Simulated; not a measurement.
How far is this In₂PtSe₅ from the hull?

These are results of DFT PBE, scalar-relativistic, plane waves, PAW, not measurements. All cells share a 420 eV cutoff and Γ-centred k meshes spaced about 0.3 Å⁻¹ or finer (0.25 for metals, 2π included). No spin polarisation.

Formation energies are uncorrected and refer to the elements' standard structures at the same level.

All energies are static (0 K, no zero-point motion). Weakly bound directions are ill-defined at this level, which has no dispersion term (In2PtSe5 P3m1, PtSe2 P-3m1). These runs have no spin–orbit coupling, which can matter for Pt. The reference form of Se is held partly by dispersion forces, which this level lacks.

The competitors are the elements and 14 reference phases of this chemical system (from databases or known types, among them In2Pt, In2Pt3, In2Se3, In3Pt2, In3Se, In6Se7, In7Pt3, InPt), relaxed at the same level; some compounds that the part of the Crystallography Open Database at hand lists (In9Se14) aren't among them, so the margin is a lower bound.

The candidate was reached from: a cell proposed by chemical analogy.

```xyz
8
Lattice="3.9449 0.0000 0.0000 -1.9725 3.4164 0.0000 0.0000 0.0000 16.6035" Properties=species:S:1:pos:R:3 pbc="T T T"
In    0.0000    2.2776   10.5575
In    1.9725    1.1388    6.2943
Pt    0.0000    0.0000    0.1656
Se    1.9725    1.1388   15.5672
Se    0.0000    2.2776    1.3718
Se    0.0000    0.0000   11.8819
Se    0.0000    2.2776    8.0103
Se    0.0000    0.0000    4.8947
```

Problem. Into what would it decompose?

Solution. Its formation energy is -0.434 eV/atom. The lowest competing mixture at this composition is this:

```
 phase      space group             source  share of atoms  ΔE_f (eV/atom)
In2Se3   P6_1 (No. 169)  Materials Project          0.6250          -0.531
 PtSe2  P-3m1 (No. 164)  Materials Project          0.3750          -0.398
```

The mixture lies at -0.481 eV/atom, and the candidate lies at least 47 meV/atom above it (48 meV/atom from unrounded values). Phonons aren't part of this comparison.
